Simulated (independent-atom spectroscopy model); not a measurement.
X-ray reflectivity of CaF₂ / IrO₂ / Si

Model calculation of the specular X-ray reflectivity by Parratt recursion with Névot-Croce roughness and Henke factors; no beam divergence or background; θ is the grazing angle of incidence, not 2θ. Photon energy 8047.8 eV; layers from the top.

| layer | density (g/cm³) | thickness (nm) | roughness of its top (nm) |
| --- | --- | --- | --- |
| CaF₂ | 3.02 | 2.39 | 0.61 |
| IrO₂ | 10.27 | 22 | 0.78 |
| Si | 2.33 | substrate | 0.82 |

```tsv
θ (°)	log₁₀ R
0.09	-0.01
0.13	-0.02
0.17	-0.03
0.21	-0.03
0.25	-0.05
0.29	-0.06
0.33	-0.09
0.37	-0.13
0.41	-0.29
0.45	-1.08
0.49	-1.00
0.53	-1.37
0.57	-2.57
0.61	-1.79
0.65	-1.86
0.69	-2.63
0.73	-3.38
0.77	-2.54
0.81	-2.59
0.85	-3.12
0.89	-4.10
0.93	-3.50
0.97	-3.29
1.01	-3.38
1.05	-3.70
1.09	-4.44
1.13	-4.31
1.17	-3.79
1.21	-3.72
1.25	-4.07
1.29	-5.60
1.33	-4.45
1.37	-4.02
1.41	-4.08
1.45	-4.58
1.49	-5.24
1.53	-4.52
1.57	-4.34
1.61	-4.54
1.65	-5.14
1.69	-5.17
1.73	-4.79
1.77	-4.79
1.81	-5.12
1.85	-5.64
1.89	-5.41
1.93	-5.23
1.97	-5.37
2.01	-5.81
2.05	-6.10
2.09	-5.83
2.13	-5.80
2.17	-6.08
2.21	-6.59
2.25	-6.57
2.29	-6.39
2.33	-6.51
2.37	-6.95
2.41	-7.34
2.45	-7.10
```

The reflectivity stays below one half from 0.45° on. Away from its ends the grid shows 12 minima deeper than 0.02 in log₁₀ R, and log₁₀ R is -7.1 at 2.45°.
